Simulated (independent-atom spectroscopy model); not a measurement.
# Simulated characterisation of LiCoPO₄

Density 3.651 g/cm³ (from a DFT-relaxed cell); formula mass 161 g/mol; mass fractions Li 4.3 %, Co 36.6 %, P 19.3 %, O 39.8 %.

**Ion backscattering.** Calculated for a thin film: kinematic factor at the mean atomic weight, Rutherford cross section in the laboratory frame with L'Ecuyer screening, area = atoms × cross section. Energy loss, isotope splitting and nuclear resonances are left out, resolution is ideal, and atoms about as light as the ion give no peak.

Conditions: 1 MeV ⁴He ions, scattering angle 170°.

| energy (keV) | assignment | relative intensity | kinematic factor | cross section (b/sr) |
| --- | --- | --- | --- | --- |
| 73 | Li | 0.56 | 0.0733 | 0.0213 |
| 362 | O | 31.4 | 0.3625 | 0.296 |
| 597 | P | 30.3 | 0.5970 | 1.14 |
| 763 | Co | 100.0 | 0.7634 | 3.77 |

**Neutron scattering length density.** Calculated from tabulated bound coherent scattering lengths (real part) and cross sections, with absorption scaled as 1/v; nuclear scattering only.

Wavelength 10 Å.

```
Scattering length density                                : 3.96 × 10⁻⁶ Å⁻²
Absorption coefficient                                   : 8.20 cm⁻¹
Incoherent coefficient                                   : 0.0783 cm⁻¹
N × coherent cross section (no crystal structure)        : 0.293 cm⁻¹
1/e length, absorption and incoherent                    : 1.21 mm
X-ray scattering length density at Cu Kα (rₑNΣf₁, Henke) : 28.9 × 10⁻⁶ Å⁻²
```
